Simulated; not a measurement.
Sb:
```yaml
crystal:
  lattice:
    - [2.17136, 1.25364, 3.86996]
    - [-2.17136, 1.25364, 3.86996]
    - [0.00000, -2.50727, 3.86996]
  atoms:
    - { symbol: Sb, position: [0.23135, 0.23135, 0.23135] }
    - { symbol: Sb, position: [0.76865, 0.76865, 0.76865] }
```

Relaxed with r²SCAN. Special points in fractions of this cell's reciprocal vectors: Γ (0.000, 0.000, 0.000); T (0.500, 0.500, 0.500); H2 (0.763, 0.237, 0.500); H0 (0.500, -0.237, 0.237); L (0.500, 0.000, 0.000); S0 (0.368, -0.368, 0.000); S2 (0.632, 0.000, 0.368); F (0.500, 0.000, 0.500).

Question: List the band energies nearest the Fermi level at these points for the unnamed program at the r²SCAN level (PAW).

Answer: In eV from the Fermi level; about four levels below and three above (degenerate sets whole), none deeper than 8.9 eV; points with the same levels are listed once.

```csv
k,below,above
Γ,-5.21 -2.37 -2.05 -2.05,1.80 2.50 2.50
T,-1.60 -1.60 -0.50,0.16 0.16 1.19
H2,-5.18 -4.97 -1.13,0.73 4.64 4.74
L,-2.35 -2.27 -0.49 -0.22,0.21 0.60 7.72
S0,-5.45 -3.37 -3.14,2.70 2.99 4.45
F,-8.48 -5.52 -3.95 -3.86,1.60 4.76 5.63
```

Space group R-3m (A7 (α-As type)). The r²SCAN relaxation kept the symmetry of its start. The Fermi level of a semimetal is unsure by some 0.05 eV on such meshes. Spin–orbit coupling is left out wherever it is not named.

Potentials: the earlier of the program's two PAW sets. The files were generated under PBE; for other functionals the program regenerates the frozen cores, and for LDA and PBEsol the local potential too.
